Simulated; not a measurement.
# All-electron runs on Fe

Structure: Fe in a typed cell, space group Im-3m, 1 atom, 12.03 Å³ an atom.

Lattice in Å, fractional positions:
```yaml
crystal:
  lattice:
    - [-1.44326, 1.44326, 1.44326]
    - [1.44326, -1.44326, 1.44326]
    - [1.44326, 1.44326, -1.44326]
  atoms:
    - { symbol: Fe, position: [0.00000, 0.00000, 0.00000] }
```

DFT with all electrons, LAPW (development build of 0.2); PBE, scalar-relativistic, point nuclei, basis target 0.025 meV an atom, typed sphere radii. Sampling: 16×16×16 Γ-centred k-points, Fermi–Dirac smearing of 0.0612 eV. Collinear spin, started from 2.5 μB on the atoms as listed. A lower state of the open shells, or another order of moments, may exist. Sphere radii are typed in some runs and not in others. Atoms are numbered as listed.

Task: What stress does this run give? Where do the moments end?

Result: 
All forces vanish by symmetry or stay under 0.004 eV/Å.

Pressure -9.44 GPa; stress xx yy zz yz xz xy (GPa, compression positive): -9.44 -9.44 -9.44 0.00 0.00 0.00.

Absolute spin moment 2.40 μB a cell, net 2.27; in the spheres Fe1 2.33.

Task: Against the first run, what changes with no relativity?

Result: The pressure goes from -9.44 to -5.98 GPa (+3.46). Absolute spin moment 2.43 μB a cell, net 2.29; in the spheres Fe1 2.35.

Task: Switch to Dirac core shells (Fe 2p), geometry and mesh held. What moves?

Result: The pressure stays at -9.44 GPa. Absolute spin moment 2.40 μB a cell, net 2.27; in the spheres Fe1 2.33.

Timing: 3 timed runs behind this (PBE single point) needed 51 to 68 s of wall time each, on one thread (processor not recorded). Launch command: `dft run in.yaml --backend cpu --pin off --plain --threads 1 --events-out e.ndjson --runs-dir o`. The hosts were shared with other jobs, which can slow a run.
